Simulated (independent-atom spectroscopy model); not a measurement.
Simulated ion backscattering from a thin film (Rutherford cross sections with L'Ecuyer screening, mean atomic weights, no energy loss or resonances); ideal resolution, and atoms about as light as the ion give no peak. Conditions: 2.3 MeV ⁴He ions, scattering angle 120°.

Task: Which composition gives this spectrum?

```
energy (keV)  relative intensity
        1578                12.0
        2107                98.5
        2166               100.0
```

In this model the signal per atom, relative to the largest, is 0.0398 for the peak at 1578, 0.493 for the peak at 2107, 1.00 for the peak at 2166.

A. BaHgS₂
B. Ba₂Hg₂S₃
C. Ba₂HgS₃
D. Ba₂Hg₂S

Result: C. Assignments: 1578 S, 2107 Ba, 2166 Hg. Intensity over signal per atom gives S 12.0/0.0398 ≈ 300, Ba 98.5/0.493 ≈ 200, Hg 100.0/1.00 ≈ 100, in the ratio 3 : 2 : 1.
